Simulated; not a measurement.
## HfSiO4 and its competing phases

Level of theory: DFT PBE, scalar-relativistic, plane waves, PAW. All cells share a 420 eV cutoff and Γ-centred k meshes spaced at most about 0.3 Å⁻¹ (2π included). No spin polarisation.

Formation energies are uncorrected and refer to the elements' standard structures at the same level (O₂ as a molecule).

Temperature and zero-point effects are left out. These runs have no spin–orbit coupling, which can matter for Hf.

The competitors are the elements and 10 reference phases of this chemical system (from databases or known types, among them Hf2Si, Hf3Si2, Hf5Si3, HfO2, HfSi, HfSi2, HfSiO4, Si3O), relaxed at the same level; some compounds that the Crystallography Open Database lists (SiO3) aren't among them, so the margin is a lower bound.

The candidate was reached from: Hf and Si ordered on rutile sites.

```cif
data_structure
_symmetry_space_group_name_H-M 'Cmmm'
_symmetry_Int_Tables_number 65
_cell_length_a 6.3873
_cell_length_b 6.5799
_cell_length_c 2.9747
_cell_angle_alpha 90.000
_cell_angle_beta 90.000
_cell_angle_gamma 90.000
_cell_volume 125.02
loop_
_atom_site_label
_atom_site_type_symbol
_atom_site_symmetry_multiplicity
_atom_site_Wyckoff_symbol
_atom_site_fract_x
_atom_site_fract_y
_atom_site_fract_z
_atom_site_occupancy
Hf1 Hf 2 c 0.50000 0.00000 0.50000 1
Si1 Si 2 a 0.00000 0.00000 0.00000 1
O1 O 4 j 0.50000 0.67812 0.50000 1
O2 O 4 g 0.72133 0.00000 0.00000 1
```

Problem. Where does it stand against these competitors?

Solution. Not the lowest form: another structure of the same formula lies lower. Its formation energy is -2.841 eV/atom. The lowest competing phase at this composition is this:

| phase | space group | source | share of atoms | ΔE_f (eV/atom) |
| --- | --- | --- | --- | --- |
| HfSiO4 | I4_1/amd (No. 141) | COD | 1.0000 | -3.138 |

The candidate lies 0.30 eV/atom above this phase. Its margin to the true hull is at least that. The candidate matches no cell in the subsets of the Crystallography Open Database and the Materials Project at hand. A phase this far over the hull is unlikely to be made.
